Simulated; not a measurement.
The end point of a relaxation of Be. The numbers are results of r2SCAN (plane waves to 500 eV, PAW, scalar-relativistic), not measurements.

```
CELL_PARAMETERS angstrom
      2.26315     0.00000     0.00000
     -1.13158     1.95995     0.00000
      0.00000     0.00000     3.56313
ATOMIC_POSITIONS crystal
  Be 0.33333 0.66667 0.75000
  Be 0.66667 0.33333 0.25000
```

**Question.** Find the space group and the Wyckoff positions (tolerance 0.01 Å).

**Answer.** Space group P6₃/mmc (No. 194); a = b = 2.2632 Å, c = 3.5631 Å, α = β = 90.00°, γ = 120.00°

```
atom  site  symmetry       x       y       z
----  ----  --------  ------  ------  ------
Be      2d      -6m2  0.6667  0.3333  0.2500
```

This is the hcp (Mg type).

**Question.** Give the shortest distances between elements (the closest pairs, up to four, under 3.6 Å).

**Answer.** Be–Be 2.21 Å.

| Quantity | Value |
|---|---|
| Volume per atom | 7.90 Å³ |
| Band gap | zero (metallic) |
| Density of states at the Fermi level | about 0.037 states/eV/atom (0.05 eV Fermi–Dirac broadening, 23×23×13 k-mesh) |

No spin polarisation in the result.

The run could not lose the symmetry of its start; a randomly shaken copy of 4 atoms returns to this structure.
